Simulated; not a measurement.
RbCdF$_{3}$:
```
RbCdF3
1.0
    4.41095     0.00000     0.00000
    0.00000     4.41095     0.00000
    0.00000     0.00000     4.41095
Rb Cd F
1 1 3
Direct
  0.00000   0.00000   0.00000
  0.50000   0.50000   0.50000
  0.00000   0.50000   0.50000
  0.50000   0.00000   0.50000
  0.50000   0.50000   0.00000
```

Relaxed with PBEsol.

**Question.** Give charges and volumes of the independent atoms from Bader basins, plane-wave PAW PBEsol.

**Answer.** 

```
atom  Bader charge (e)  Bader volume (Å³)
----  ----------------  -----------------
Rb1              +0.90               25.6
Cd2              +1.42               14.0
F3               -0.77               15.4
```

Space group Pm-3m (cubic perovskite). The workflow started from a Materials Project entry (that database holds measured and hypothetical structures alike); the Crystallography Open Database copy checked does not list it. Whether it is the stable phase at ambient conditions was not checked. The cell was relaxed with PBEsol under the symmetry of its start; its stability against distortions is not shown here.

Potentials: the later of the program's two PAW sets.
